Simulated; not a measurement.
AgI:
```
CELL_PARAMETERS angstrom
      4.44929     0.00000     0.00000
     -2.22465     3.85320     0.00000
      0.00000     0.00000    10.39365
ATOMIC_POSITIONS crystal
  Ag 0.49961 0.00000 0.33333
  Ag 0.00000 0.49961 0.66667
  Ag 0.50039 0.50039 0.00000
  I  0.49994 0.00000 0.83333
  I  0.00000 0.49994 0.16667
  I  0.50006 0.50006 0.50000
```

Cartesian axes are those of the cell as given.

Q: Give the high-frequency dielectric tensor and the Born effective charge tensors of the independent atoms from DFPT, PBEsol (plane waves, PAW).

A: 
ε∞:
```
6.60  0.00  0.00
0.00  6.60  0.00
0.00  0.00  7.55
```
Z* of atom 1 (Ag), rows: field, columns: displacement, in e:
```
0.99  0.00  0.00
0.00  1.40  0.00
0.00  0.00  1.43
```
Z* of atom 4 (I), rows: field, columns: displacement, in e:
```
-0.75   0.00   0.00
 0.00  -1.63   0.00
 0.00   0.00  -1.43
```

Space group P3_121, very nearly P6_422. The start of the workflow was typed in or built on a structure type; neither database checked (COD, Materials Project) lists it. It is not the phase usual at ambient conditions (space group No. 186, 216). The cell was relaxed with PBEsol under the symmetry of its start; its stability against distortions is not shown here. The run is not spin-polarised. Spin–orbit coupling is left out wherever it is not named.

Potentials: the later of the program's two PAW sets.
